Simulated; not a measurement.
Candidates compared on computed values. A thin piezoelectric film on a fast substrate raises the frequency that a given finger pitch reaches and keeps the wave at the surface.

The reference row is 4H-SiC. Isotropic (polycrystal) averages. Wavelength 0.8 μm (twice a pitch of 0.4 μm); target 2 GHz. All rows have a gap at this level.

Methods, by column: v_l, v_t: LDA, elastic tensor, Hill average; density: LDA, relaxed cell.

Started from generated or typed cells, with no claim that the phase is known: 4H-AlN. Runs started from generated or typed cells of the structure named: Ge3N4; GaN. Over 15 meV/atom above the lowest phase of their formula at hand: Ge3N4 (50 meV/atom, PBEsol). Spin–orbit coupling is left out unless named.

The figures follow from the printed values by these rules: ν = (v_l² − 2v_t²)/(2(v_l² − v_t²)); v_R ≈ v_t (0.87 + 1.12ν)/(1 + ν); f = v_R/wavelength; pitch = v_R/2f.

```
crystal            v_l (km/s)  v_t (km/s)  density (g/cm³)  Poisson ratio  Rayleigh speed (km/s)  frequency (GHz)  pitch for the target (nm)
-----------------  ----------  ----------  ---------------  -------------  ---------------------  ---------------  -------------------------
4H-AlN                  10.63        6.12             3.33          0.252                  5.632             7.04                       1410
4H-SiC, reference       12.17        7.65             3.28          0.173                  6.938             8.67                       1730
Zr3N4 (I-43d)            7.97        4.55             7.42          0.258                  4.192             5.24                       1050
Ge3N4 (Fd-3m)            8.51        5.15             6.68          0.211                  3.058             3.82                        765
GaN (zinc blende)        7.48        4.22             6.29          0.267                  3.894             4.87                        974
```

Problem. A slip was made in one value of «Rayleigh speed (km/s)» and carried on. Locate it and redo the row.

Solution. The row of Ge3N4 shows 3.058. From its own inputs, v_R = 5.15 × (0.87 + 1.12 × 0.211)/(1 + 0.211) = 4.705 km/s. Carried on: f = 4.705/0.8 = 5.88 GHz; pitch for the target: 500 × 4.705/2 = 1180 nm. The other rows agree with the rules.

With the correction: By Rayleigh speed (highest first): 4H-SiC (6.938 ± 0.35), 4H-AlN (5.632 ± 0.30), Ge3N4 (4.705 ± 0.24), Zr3N4 (4.192 ± 0.22) ≈ GaN (3.894 ± 0.21). The ± follows from allowances picked for this note (v_l 5 %, v_t 5 %, 3 % for the model), carried to first order and added in quadrature; ≈ joins neighbours closer than their two ± added in quadrature. At the edge of that rule, so that a last digit could turn the call: Zr3N4 and GaN. On this figure 0 of 4 candidates do clearly better than the reference.

Single-crystal speeds depend on cut and direction, and the film changes the speed. Where several phases of a formula are at hand, those over 0.1 eV/atom above the lowest were not drawn (by r²SCAN where it compared them, else by the largest value; a layered or molecular lowest phase counts only with a dispersion term); other phases could lie lower still. The rows are a sample of crystals with v_t over 3 km/s, picked without regard to agreement with measurement. Limits of the draw: gap over 0.3 eV, v_l over 1.45 v_t, v_t over 3 km/s; for moduli and speeds, an anisotropy index under 2.5, no layered crystals; no unfamiliar magnets, and cubic perovskites only if shown or known to be stable. As a rule kept out of such tables: 4f compounds, open-shell compounds run without a Hubbard term, cells found unstable in the tests at hand, cells close to a higher symmetry, and runs set to a pressure or over 12 % in volume from the crystal's fullest run.
